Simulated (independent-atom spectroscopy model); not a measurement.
# Electron backscattering and penetration of Y₂Ni₂Sn

Material: Y₂Ni₂Sn, density 6.934 g/cm³ (from a DFT-relaxed cell). Simulated by single-scattering Monte Carlo in a thick homogeneous target (6000 tracks per energy, so values carry statistical noise): Dirac partial-wave elastic cross sections of free atoms and continuous slowing down by the Joy-Luo formula, without straggling or secondary electrons. Tracks are followed down to 3 % of the beam energy or 100 eV, whichever is larger.

Input settings:

```yaml
task: "sem"
elements: ["Y", "Ni", "Sn"]
counts: [2, 2, 1]
density: 6.934   # g/cm^3
beam_energy: [2, 3, 25]   # keV
tilt: 60   # deg
```

Beam tilt 60° from the normal.

```tsv
beam (keV)	backscatter coefficient	mean exit energy / beam energy	depth holding 99 % of tracks (nm)	median deposition depth (nm)	radius holding 90 % of exits (nm)
2	0.51	0.74	35	7.8	21
3	0.52	0.76	61	14	36
25	0.55	0.79	1700	460	1000
```

Run: 0.89 s of CPU time on 1 thread of Intel(R) Xeon(R) Processor @ 2.60GHz (shared host), peak memory 0.87 GiB.
